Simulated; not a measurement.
Consider the following.

PbSe:
```xyz
2
Lattice="0.0000 3.0669 3.0669 3.0669 0.0000 3.0669 3.0669 3.0669 0.0000" Properties=species:S:1:pos:R:3 pbc="T T T"
Pb     0.0000     0.0000     0.0000
Se     3.0669     3.0669     3.0669
```

This is the PBE+D3(BJ)-relaxed structure.

**Question.** All from plane-wave PAW PBE+D3(BJ), unless another level is named. Estimate the hole effective mass with spin–orbit coupling.

**Answer.** 0.15, 0.17, 0.17 mₑ (principal values).

**Question.** Predict the hole effective mass.

**Answer.** 0.10, 0.10, 0.13 mₑ (principal values).

**Question.** And the band gap?

**Answer.** 0.31 eV (direct).

**Question.** Predict the gap with spin–orbit coupling.

**Answer.** 0.18 eV.

**Question.** And the weight of the valence-edge state by species (Voronoi cells)?

**Answer.** Se 69 %, Pb 31 %.

Space group Fm-3m (rock salt). The PBE+D3(BJ) relaxation kept the symmetry of its start; of distortions, only those at the zone centre were tested. The volume moved by -18 % from the start of the relaxation. Scalar-relativistic: spin–orbit coupling is off unless named, which matters more the heavier the elements.

Potentials: the later of the program's two PAW sets.
